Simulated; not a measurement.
The relaxed structure here is a generated cell of Pd: the first start was made by placing the elements on the sites of a structure type, and the end was not matched to a known phase here, so it may be hypothetical. Known forms of Pd include space group No. 225.

A relaxed structure of Pd. Space group R-3m (No. 166). Method: r2SCAN (plane waves to 500 eV, PAW, scalar-relativistic).

```cif
data_Pd36
_chemical_formula_sum 'Pd36'
_space_group_name_H-M_alt 'R-3m :H'
_space_group_IT_number 166
_space_group_name_Hall '-R 3 2"'
_cell_length_a 6.45593
_cell_length_b 6.45593
_cell_length_c 19.22454
_cell_angle_alpha 90.000
_cell_angle_beta 90.000
_cell_angle_gamma 120.000
loop_
_atom_site_label
_atom_site_type_symbol
_atom_site_symmetry_multiplicity
_atom_site_Wyckoff_symbol
_atom_site_fract_x
_atom_site_fract_y
_atom_site_fract_z
_atom_site_occupancy
Pd1 Pd 18 h 0.26807 0.13403 0.22885 1
Pd2 Pd 18 h 0.19881 0.39762 0.03707 1
```
(The calculation used a cell of 12 atoms; values per cell refer to that cell.)

| Quantity | Value |
|---|---|
| Volume per atom | 19.28 Å³ |
| Density | 9.17 g/cm³ |
| Band gap | no gap (metallic) |
| Density of states at the Fermi level | about 1.6 states/eV/atom (0.05 eV Fermi–Dirac broadening, 7×7×7 k-mesh) |
| Shortest distances | Pd–Pd 2.50 Å |
| k-mesh | 7×7×7 |

Band energies at high-symmetry points (eV from the Fermi level; labels of this space group; no spin-orbit coupling), from −5 eV up to 5.0 eV:

| point | energies |
|---|---|
| Γ | -4.94 -4.66 -4.50 -4.50 -4.38 -4.35 -4.35 -4.26 -4.17 -4.17 -4.10 -4.10 -3.99 -3.88 -3.65 -3.65 -3.45 -3.45 -3.37 -3.37 -3.30 -3.17 -3.10 -3.08 -3.07 -2.86 -2.86 -2.81 -2.72 -2.68 -2.68 -2.46 -2.45 -2.32 -2.32 -1.91 -1.91 -1.64 -1.64 -1.58 -1.53 -1.53 -1.35 -1.35 -1.23 -1.23 -1.23 -1.23 -0.65 -0.65 -0.59 -0.59 -0.53 -0.48 -0.48 -0.10 -0.10 0.04 0.17 0.53 0.62 1.28 1.95 1.95 2.28 2.35 2.43 2.43 3.46 3.46 3.52 4.05 4.05 4.74 |
| T | -4.86 -4.81 -4.75 -4.63 -4.63 -4.52 -4.25 -4.25 -4.05 -4.05 -4.05 -3.96 -3.96 -3.84 -3.84 -3.77 -3.47 -3.47 -3.39 -3.39 -3.39 -3.32 -3.13 -3.13 -3.10 -3.02 -2.99 -2.66 -2.57 -2.57 -2.43 -2.37 -2.33 -2.33 -2.12 -1.89 -1.89 -1.71 -1.71 -1.66 -1.64 -1.42 -1.42 -1.30 -1.30 -1.23 -1.23 -1.04 -1.04 -0.94 -0.94 -0.69 -0.69 -0.55 -0.20 -0.20 0.17 0.22 0.22 0.44 0.64 0.85 1.36 1.36 2.56 2.56 2.85 4.03 4.06 4.06 4.72 4.80 4.80 |
| H2 | -4.85 -4.84 -4.58 -4.58 -4.43 -4.43 -4.27 -4.20 -4.15 -4.05 -3.99 -3.99 -3.90 -3.87 -3.83 -3.80 -3.68 -3.57 -3.49 -3.47 -3.45 -3.40 -3.30 -3.22 -3.16 -3.00 -2.96 -2.79 -2.78 -2.64 -2.53 -2.51 -2.51 -2.37 -2.32 -2.24 -2.18 -2.12 -2.08 -2.01 -1.75 -1.74 -1.48 -1.43 -1.39 -1.33 -1.20 -1.14 -1.13 -0.97 -0.90 -0.80 -0.74 -0.73 -0.63 -0.56 -0.40 -0.35 -0.24 -0.15 -0.11 0.00 0.05 0.08 1.45 1.62 2.84 3.47 3.74 4.54 |
| H0 | -4.85 -4.84 -4.58 -4.58 -4.43 -4.43 -4.27 -4.20 -4.15 -4.05 -3.99 -3.99 -3.90 -3.87 -3.83 -3.80 -3.68 -3.57 -3.49 -3.47 -3.45 -3.40 -3.30 -3.22 -3.16 -3.00 -2.96 -2.79 -2.78 -2.64 -2.53 -2.51 -2.51 -2.37 -2.32 -2.24 -2.18 -2.12 -2.08 -2.01 -1.75 -1.74 -1.48 -1.43 -1.39 -1.33 -1.20 -1.14 -1.13 -0.97 -0.90 -0.80 -0.74 -0.73 -0.63 -0.56 -0.40 -0.35 -0.24 -0.15 -0.11 0.00 0.05 0.08 1.45 1.62 2.84 3.47 3.74 4.54 |
| L | -4.84 -4.58 -4.49 -4.48 -4.38 -4.28 -4.21 -4.16 -4.09 -4.08 -3.95 -3.94 -3.85 -3.84 -3.70 -3.62 -3.62 -3.61 -3.56 -3.51 -3.27 -3.22 -3.15 -3.14 -3.03 -3.03 -2.85 -2.83 -2.72 -2.59 -2.47 -2.37 -2.32 -2.29 -2.22 -2.16 -2.11 -1.93 -1.85 -1.80 -1.79 -1.66 -1.54 -1.42 -1.32 -1.28 -1.19 -1.03 -0.97 -0.84 -0.79 -0.78 -0.64 -0.63 -0.38 -0.37 -0.28 -0.16 -0.12 0.09 0.23 0.42 0.97 1.17 1.58 2.16 2.39 2.69 4.38 4.76 |
| S0 | -4.87 -4.82 -4.60 -4.49 -4.47 -4.35 -4.32 -4.21 -4.11 -4.07 -4.05 -4.03 -3.94 -3.86 -3.74 -3.71 -3.65 -3.57 -3.50 -3.49 -3.43 -3.40 -3.29 -3.24 -3.17 -3.02 -2.91 -2.82 -2.75 -2.68 -2.67 -2.61 -2.43 -2.35 -2.29 -2.28 -2.17 -2.14 -2.08 -1.98 -1.81 -1.67 -1.49 -1.48 -1.35 -1.27 -1.24 -1.20 -1.06 -1.05 -0.94 -0.68 -0.67 -0.67 -0.56 -0.52 -0.46 -0.39 -0.26 -0.15 -0.12 -0.09 0.07 0.24 0.57 2.59 2.68 2.95 4.20 4.33 |
| S2 | -4.87 -4.82 -4.60 -4.49 -4.47 -4.35 -4.32 -4.21 -4.11 -4.07 -4.05 -4.03 -3.94 -3.86 -3.74 -3.71 -3.65 -3.57 -3.50 -3.49 -3.43 -3.40 -3.29 -3.24 -3.17 -3.02 -2.91 -2.82 -2.75 -2.68 -2.67 -2.61 -2.43 -2.35 -2.29 -2.28 -2.17 -2.14 -2.08 -1.98 -1.81 -1.67 -1.49 -1.48 -1.35 -1.27 -1.24 -1.20 -1.06 -1.05 -0.94 -0.68 -0.67 -0.67 -0.56 -0.52 -0.46 -0.39 -0.26 -0.15 -0.12 -0.09 0.07 0.24 0.57 2.59 2.68 2.95 4.20 4.33 |
| F | -4.95 -4.87 -4.62 -4.45 -4.41 -4.36 -4.31 -4.22 -4.10 -4.06 -3.99 -3.97 -3.93 -3.89 -3.79 -3.77 -3.74 -3.74 -3.65 -3.59 -3.44 -3.43 -3.33 -3.13 -3.12 -3.10 -2.72 -2.69 -2.64 -2.61 -2.58 -2.56 -2.53 -2.52 -2.16 -2.13 -2.07 -1.99 -1.98 -1.94 -1.83 -1.76 -1.53 -1.44 -1.28 -1.26 -1.25 -1.24 -1.18 -1.07 -1.00 -0.74 -0.68 -0.62 -0.59 -0.50 -0.42 -0.29 -0.28 -0.10 -0.03 -0.02 0.11 0.31 0.34 0.93 4.15 4.62 4.71 4.72 4.73 |

The calculation was run without spin polarisation, so it does not show whether a magnetic state lies lower.

The run could not lose the symmetry of its start, so the end can be a saddle point.
